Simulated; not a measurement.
Te:
```
CELL_PARAMETERS angstrom
      4.20040     0.00000     0.00000
      0.00000     5.56418     0.00000
      0.00000     0.00000    30.00000
ATOMIC_POSITIONS crystal
  Te 0.00000 0.00000 0.50000
  Te 0.50000 0.34153 0.53494
  Te 0.50000 0.65847 0.46506
```
The layer is periodic in x and y and isolated along z.

Relaxed with r²SCAN+D4. Special points in fractions of this cell's reciprocal vectors: Γ (0.000, 0.000, 0.000); X (0.500, 0.000, 0.000); S (0.500, 0.500, 0.000); Y (0.000, 0.500, 0.000).

Question: List the band energies nearest the valence-band maximum at these points for r²SCAN+D4 in a plane-wave PAW code.

Answer: In eV from the valence-band maximum; about four levels below and three above (degenerate sets whole), none deeper than 8.9 eV; points with the same levels are listed once.

| k | below | above |
|---|---|---|
| Γ | -3.14 -1.63 -0.35 0.00 | 1.58 1.66 2.41 |
| X | -2.64 -2.25 -2.10 -1.18 | 1.81 2.39 3.13 |
| S | -3.38 -1.28 -0.77 -0.44 | 2.01 2.08 2.64 |
| Y | -2.30 -1.62 -1.53 -0.67 | 1.55 1.82 2.46 |

Space group P2/m (β-tellurene-type). The layer was typed in or built on a layer type; whether it exists free-standing was not checked. The cell was relaxed with r²SCAN+D4 under the symmetry of its start; its stability against distortions is not shown here. Spin–orbit coupling is left out wherever it is not named.

Potentials: the later of the program's two PAW sets.
